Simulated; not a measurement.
Sn₂Ge₃ and its competing phases

These are results of an electronic-structure code, DFT PBE, scalar-relativistic, plane waves, PAW, not measurements. Settings: cutoff 420 eV, Γ-centred meshes spaced at most about 0.3 Å⁻¹, and about 0.25 Å⁻¹ or finer for metals (2π included), Gaussian smearing. No spin polarisation.

Formation energies are uncorrected and refer to the elements' standard structures at the same level. The references include grey tin.

Temperature and zero-point effects are left out.

The competitors are the elements and 3 reference phases of this chemical system (from databases or known types: Sn3Ge, SnGe, SnGe2), relaxed at the same level; other known phases may be missing.

The candidate was reached from: Ge/Sn ordered on a cell of Hg.

```cif
data_structure
_symmetry_space_group_name_H-M 'C2/m'
_symmetry_Int_Tables_number 12
_cell_length_a 8.7853
_cell_length_b 5.3060
_cell_length_c 5.2861
_cell_angle_alpha 90.000
_cell_angle_beta 111.335
_cell_angle_gamma 90.000
_cell_volume 229.52
loop_
_atom_site_label
_atom_site_type_symbol
_atom_site_symmetry_multiplicity
_atom_site_Wyckoff_symbol
_atom_site_fract_x
_atom_site_fract_y
_atom_site_fract_z
_atom_site_occupancy
Sn1 Sn 4 i 0.37794 0.00000 0.17593 1
Ge1 Ge 4 i 0.82747 0.00000 0.44595 1
Ge2 Ge 2 a 0.00000 0.00000 0.00000 1
```

Q: Into what would it decompose?

A: Its formation energy is 0.222 eV/atom. The lowest competing mixture at this composition is this:

```
phase  space group   source  share of atoms  ΔE_f (eV/atom)
   Sn            -  element          0.4000           0.000
   Ge            -  element          0.6000         -0.0032
```

The lowest database cell of Ge (-0.0032) lies slightly below the reference, hence the non-zero entry.

The mixture lies at -0.002 eV/atom, and the candidate lies 0.22 eV/atom above it. The candidate matches no cell in the subsets of the Crystallography Open Database and the Materials Project at hand. A phase this far over the hull is unlikely to be made.
